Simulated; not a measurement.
Here is the system:

ZrO2:
```yaml
crystal:
  lattice:
    - [3.60107, 0.00000, 0.00000]
    - [0.00000, 3.60107, 0.00000]
    - [0.00000, 0.00000, 5.22998]
  atoms:
    - { symbol: Zr, position: [0.00000, 0.00000, 0.00000] }
    - { symbol: Zr, position: [0.50000, 0.50000, 0.50000] }
    - { symbol: O, position: [0.00000, 0.50000, 0.30363] }
    - { symbol: O, position: [0.00000, 0.50000, 0.80363] }
    - { symbol: O, position: [0.50000, 0.00000, 0.19637] }
    - { symbol: O, position: [0.50000, 0.00000, 0.69637] }
```

This is the r²SCAN-relaxed structure.

Problem. All from r²SCAN (plane waves, PAW), unless another level is named. Estimate the Bader charges.

Solution. Zr +2.70, O -1.35 e.

Space group P4_2/nmc. This is a known high-temperature phase of the composition, computed here at zero pressure and temperature. The cell was relaxed with r²SCAN under the symmetry of its start; whether a distortion lowers the energy is not shown. The run is not spin-polarised.

Potentials: the earlier of the program's two PAW sets. The files were generated under PBE; for other functionals the program regenerates the frozen cores, and for LDA and PBEsol the local potential too.
